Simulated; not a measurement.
The computed numbers are results of PBEsol, scalar-relativistic (collinear spin) in a plane-wave PAW code at 600 eV, Γ-centred 10×10×8 mesh, 0.05 eV Gaussian smearing; PAW files: the program's generated set soft_2.

A compound XFe2 has these computed properties.

```json
{
  "Space group": "P6/mmm (No. 191)",
  "Conventional cell": "a = 3.964 Å, b = 3.964 Å, c = 4.369 Å, α = 90.00°, β = 90.00°, γ = 120.00°",
  "Volume": "19.82 Å³/atom",
  "Band gap": "zero (metallic)",
  "Density of states at the Fermi level": "about 0.7 states/(eV·atom)",
  "Magnetic state": "ferromagnetic (the only order tried)",
  "Site spin moments": "X -0.10; Fe 1.61 μB",
  "Spin moment of the cell": "3.06 μB",
  "f electrons (orthogonalised atomic orbitals)": "X 0.52",
  "Formation energy from the elements (0 K, uncorrected)": "0.28 eV/atom (unstable against the elements)"
}
```

Sites: X on 1a, Fe on 2d.

**Question.** Which element is X?
A. Pa
B. Fr
C. Ac
D. Ra

**Answer.** C. X is Ac, so the compound is AcFe2.

The structure was built from a prototype; whether the compound forms in it isn't claimed.

Spin–orbit coupling, which matters for such heavy elements, is left out. The run wasn't fully tested for a lower electronic state. Site moments are of spin, integrated over atomic spheres. No antiparallel order was tried.

Time and hardware: the run behind this (3 atoms in its input, 3 SCF iterations) needed 36 s (wall time) on 4 threads (processor not recorded). The program was a development build.
